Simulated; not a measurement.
**Data sheet: Ce₃Bi₄Pd₃ (DFT)**

Ce3Bi4Pd3:
```cif
data_Bi16Ce12Pd12
_chemical_formula_sum 'Ce12 Bi16 Pd12'
_space_group_name_H-M_alt 'I-43d'
_space_group_IT_number 220
_space_group_name_Hall 'I -4bd 2c 3'
_cell_length_a 9.89585
_cell_length_b 9.89585
_cell_length_c 9.89585
_cell_angle_alpha 90.000
_cell_angle_beta 90.000
_cell_angle_gamma 90.000
loop_
_atom_site_label
_atom_site_type_symbol
_atom_site_symmetry_multiplicity
_atom_site_Wyckoff_symbol
_atom_site_fract_x
_atom_site_fract_y
_atom_site_fract_z
_atom_site_occupancy
Ce1 Ce 12 a 0.00000 0.25000 0.37500 1
Bi1 Bi 16 c 0.08648 0.08648 0.08648 1
Pd1 Pd 12 b 0.12500 0.50000 0.25000 1
```
(The calculation used a cell of 20 atoms; values per cell refer to that cell.)

Space group I-43d (No. 220); conventional cell a = b = c = 9.896 Å, α = β = γ = 90.00°.

Method: PBEsol in a plane-wave PAW code. Structure relaxed to zero pressure with the same functional. Other levels are named where they apply.

**Cell and energy**

```yaml
volume_per_atom: 24.23 Å³
density: 10.80 g/cm³
Formation energy from the elements (no fitted shifts): -0.79 eV/atom
```

**Electronic structure**

```yaml
band_gap: 0.21 eV (indirect)
valence_band_maximum: at H
conduction_band_minimum: on the Γ–H line, 21 % of the way from Γ (6 equivalent valleys)
smallest_direct_gap_on_the_standard_path: 0.27 eV
electron_effective_mass: 3.3, 4.7, 4.7 mₑ (principal values)
Weight of the conduction-edge state by species (Voronoi cells): Ce 91 %, Bi 5 %, Pd 4 %
Weight of the valence-edge state by species (Voronoi cells): Ce 68 %, Pd 17 %, Bi 15 %
Gap with spin–orbit coupling: 0.17 eV (the band order may be inverted)
```

**Mechanics**

```yaml
Bulk modulus (Birch–Murnaghan fit): 877 kbar
Pressure derivative B′: 5.0
Elastic constants (relaxed ions, GPa): C11 = 138, C12 = 62.9, C44 = 40.1
mechanical_stability: stable (all eigenvalues of C positive)
hill_bulk_and_shear_moduli: 87.8 and 39.0 GPa
Young's modulus: 102 GPa
Poisson's ratio: 0.31
debye_temperature_from_the_elastic_constants: 219 K
```

**Phonons**

```yaml
Highest zone-centre frequency (without LO–TO term): 173 cm⁻¹
zone_centre_stability: no imaginary mode at Γ
```

The workflow started from a Materials Project entry (that database holds measured and hypothetical structures alike); the Crystallography Open Database copy checked does not list it. Whether it is the stable phase at ambient conditions was not checked. Symmetry was held in the PBEsol relaxation. No spin polarisation was allowed. The 4f shell is in the valence. No Hubbard U is applied. The references are the lowest solids computed at this level, not always the standard phases. Scalar-relativistic: spin–orbit coupling is off unless named, which matters more the heavier the elements.

Potentials: the later of the program's two PAW sets.
